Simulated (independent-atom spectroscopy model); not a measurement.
Calculated: specular X-ray reflectivity by Parratt recursion with Névot-Croce roughness and Henke factors; no beam divergence or background; θ is the grazing angle of incidence, not 2θ. Photon energy 10000 eV (λ = 1.2398 Å).

Task: A film of C lies on InP (density 4.81 g/cm³, roughness 0.14 nm). What thickness, density and surface roughness give this curve?

```csv
θ (°),log₁₀ R
0.08,0.00
0.11,0.00
0.14,0.00
0.17,-0.01
0.2,-0.13
0.23,-0.16
0.26,-1.18
0.29,-1.11
0.32,-1.68
0.35,-2.83
0.38,-1.91
0.41,-2.03
0.44,-3.07
0.47,-2.83
0.5,-2.40
0.53,-2.70
0.56,-4.47
0.59,-3.05
0.62,-2.81
0.65,-3.24
0.68,-4.91
0.71,-3.29
0.74,-3.17
0.77,-3.71
0.8,-4.65
0.83,-3.52
0.86,-3.48
0.89,-4.12
0.92,-4.62
0.95,-3.74
0.98,-3.76
1.01,-4.50
1.04,-4.67
1.07,-3.95
1.1,-4.01
1.13,-4.85
1.16,-4.75
1.19,-4.14
1.22,-4.25
1.25,-5.18
1.28,-4.84
1.31,-4.32
1.34,-4.47
1.37,-5.46
1.4,-4.94
1.43,-4.49
1.46,-4.67
1.49,-5.71
1.52,-5.05
1.55,-4.66
1.58,-4.87
1.61,-5.89
1.64,-5.15
1.67,-4.82
1.7,-5.06
1.73,-6.01
1.76,-5.26
1.79,-4.97
1.82,-5.24
1.85,-6.09
```

Result: The curve was made with thickness 29.9 nm, density 2.11 g/cm³ and roughness 0.36 nm. In a fit the fringe spacing fixes the thickness, the fringe contrast the density (the film is lighter than the substrate, whose critical angle can dominate), and the decay at high angle the roughness. Three successive clear minima on this grid, from 1.49° to 1.73°, give λ/(2Δsin θ) ≈ 30 nm without a refraction correction.
